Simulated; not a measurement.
## CaMg: energy from the work of forces and stress

```xyz
4
Lattice="3.6926 0.0000 0.0000 0.0000 5.8096 0.0000 0.0000 0.0000 5.9893" Properties=species:S:1:pos:R:3 pbc="T T T"
Ca    0.0000    0.0000    0.5583
Ca    1.8463    2.9048    5.4310
Mg    1.8463    0.0000    3.5036
Mg    0.0000    2.9048    2.4857
```

All numbers below come from DFT PBEsol, scalar-relativistic, plane waves, PAW.

Cutoff 420 eV; k points 12×8×8 on the computed 4-atom cell (Γ-centred); Gaussian smearing, width 0.10 eV; no spin polarisation.

At the start the stress (GPa, compression positive, xx yy zz yz xz xy) is -0.01 -0.95 -1.20 0.00 0.00 0.00 and the forces (eV/Å) are Ca1 (0.00, 0.00, 0.04); Ca2 (0.00, 0.00, -0.04); Mg3 (0.00, 0.00, 0.06); Mg4 (0.00, 0.00, -0.06). Each variant moves atoms by u and then strains the cell by ε, so an atom ends at (r + u)(1 + ε); shears are tensor components, each standing twice in ε. The starting volume is 128.49 Å³.

Variant 1: strain (xx yy zz yz xz xy, %) 3.00 -0.99 0.99 0.00 0.00 0.00, moves (Å) Ca1 (0.000, 0.000, 0.033); Ca2 (0.000, 0.000, -0.033); Mg3 (0.000, 0.000, -0.078); Mg4 (0.000, 0.000, 0.078). There the stress is -1.04 -1.05 -1.78 0.00 0.00 0.00 GPa and the forces (eV/Å) are Ca1 (0.00, 0.00, -0.13); Ca2 (0.00, 0.00, 0.13); Mg3 (0.00, 0.00, 0.21); Mg4 (0.00, 0.00, -0.21).

Variant 2: strain (xx yy zz yz xz xy, %) 4.08 -2.82 -1.01 0.00 0.00 0.00, moves (Å) Ca1 (0.000, 0.000, -0.053); Ca2 (0.000, 0.000, 0.053); Mg3 (0.000, 0.000, 0.066); Mg4 (0.000, 0.000, -0.066). There the stress is -0.97 0.53 -1.24 0.00 0.00 0.00 GPa and the forces (eV/Å) are Ca1 (0.00, 0.00, 0.17); Ca2 (0.00, 0.00, -0.17); Mg3 (0.00, 0.00, -0.24); Mg4 (0.00, 0.00, 0.24).

Variant 3: strain (xx yy zz yz xz xy, %) 6.12 6.78 0.45 0.00 0.00 0.00, moves (Å) Ca1 (0.000, 0.000, 0.042); Ca2 (0.000, 0.000, -0.042); Mg3 (0.000, 0.000, -0.005); Mg4 (0.000, 0.000, 0.005). There the stress is -2.30 -3.32 -2.36 0.00 0.00 0.00 GPa and the forces (eV/Å) are Ca1 (0.00, 0.00, -0.10); Ca2 (0.00, 0.00, 0.10); Mg3 (0.00, 0.00, 0.14); Mg4 (0.00, 0.00, -0.14).

Variant 4: strain (xx yy zz yz xz xy, %) 6.19 4.03 2.35 0.00 0.00 0.00, moves (Å) Ca1 (0.000, 0.000, 0.016); Ca2 (0.000, 0.000, -0.016); Mg3 (0.000, 0.000, -0.353); Mg4 (0.000, 0.000, 0.353). There the stress is -1.25 -3.13 -2.11 0.00 0.00 0.00 GPa and the forces (eV/Å) are Ca1 (0.00, 0.00, -0.41); Ca2 (0.00, 0.00, 0.41); Mg3 (0.00, 0.00, 0.62); Mg4 (0.00, 0.00, -0.62).

Q: Estimate each change of free energy from forces and stresses by the trapezoid rule along the path (r + tu)(1 + tε), t from 0 to 1, and compare with the computed change.

A: The derivative of the energy along the path is −F·u(1 + tε) for the atoms and −V σ(1 + tε)⁻¹ : ε for the cell, with F, σ and V taken at t (σ positive in compression; 1 eV/Å³ = 160.2 GPa). Averaging t = 0 and t = 1 gives, in meV per atom:
```
variant work on atoms work on cell sum computed
      1            6.0           4.1  10.1      10.5
      2            5.7           0.2   5.9       5.9
      3            0.9          47.4  48.3      50.6
      4           62.7          34.2  96.9     105.6
```

The rule is exact for a quadratic energy surface and overshoots a term ct³ by c/2, so the difference between the last two columns measures the net anharmonic part along the path (terms of opposite sign can cancel, and the finite basis adds a little): 0 to 8 % here.

Timing: 5 timed runs behind this (PBEsol single point; inputs of 4 atoms) needed 44 to 55 s of wall time each (median 51 s), on one thread (processor not recorded). The program was a development build.
